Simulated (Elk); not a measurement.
Doping CaPb through the nuclear charge of Ca

The nuclei carry fractional charges, and the cell as many electrons: an alchemical model of alloying.

The cell is held:

```
cell (Å)
  3.5666 0.0000 0.0000
  0.0000 3.5666 0.0000
  0.0000 0.0000 4.6275
atom  nuclear charge  fractional position
  1  20.00  0.0000 0.0000 0.0000
  2  82.00  0.5000 0.5000 0.5000
```

The cell is Materials Project entry mp-20034, used as a structure alone.

All numbers are LDA results (scalar-relativistic) from Elk 11.2.3 (with local patches), with a Γ-centred 9×9×7 k mesh, Fermi–Dirac smearing of 0.054 eV, R·Kmax = 7.5, lmax = 8, sphere radii Ca 2.64, Pb 3.08 bohr, no spin polarisation. Methods: all-electron APW+lo with Dirac cores.

Spin–orbit coupling is left out of the bands (the Dirac cores keep it), which matters for the heavy atoms. Elk's basis wasn't converged run by run.

Atom 1 changes charge, and the electrons follow. A fractional atom takes the basis of the next heavier element. The Pb 5p3/2 level counts as depth below the Fermi level (valence top where gapped). N(EF) comes from the interpolated density of states, gaps from the mesh and a band path.

```csv
charges,gap (eV),"N(EF), interpolated DOS (states/eV/atom)","sphere electrons − Z, atom 1",interstitial electrons,Pb 5p3/2 (eV)
19.60 (K–Ca),0.00,0.55,-1.394,2.274,74.94
19.70 (K–Ca),0.00,0.51,-1.442,2.311,74.91
20.00 (Ca),0.00,?,-1.570,2.420,74.94
20.30 (Ca–Sc),0.00,0.58,-1.659,2.517,75.11
host + 0.30 e on a uniform background,0.00,0.46,-1.511,2.556,75.31
```

Fill in "N(EF), interpolated DOS (states/eV/atom)" for the row "20.00 (Ca)".

0.38.

One more run of the series gave gap (eV) = 0.00, N(EF), interpolated DOS (states/eV/atom) = 0.39, sphere electrons − Z, atom 1 = -1.551, interstitial electrons = 2.403, Pb 5p3/2 (eV) = 74.93. Which charges did it have?

19.95 (K–Ca). Other candidates weren't computed, and some may come near.

Test the rigid-band picture on the row 19.70 (K–Ca).

It removes 0.30 electrons a cell. With a mean N(EF) of 0.89 states/eV a cell, rigid bands would move the Fermi level by -0.34 eV. The Pb 5p3/2 level deepens by -0.03 eV. The two needn't agree, since the added charge also shifts the potential at the watched atom.

Timing: 6 timed runs behind this (inputs of 2 atoms) needed 35 to 37 s of wall time each (median 35 s), on one thread of Arm Neoverse N1. Launch command: `OMP_NUM_THREADS=1 elk`. The machines were shared, so the times are rough.
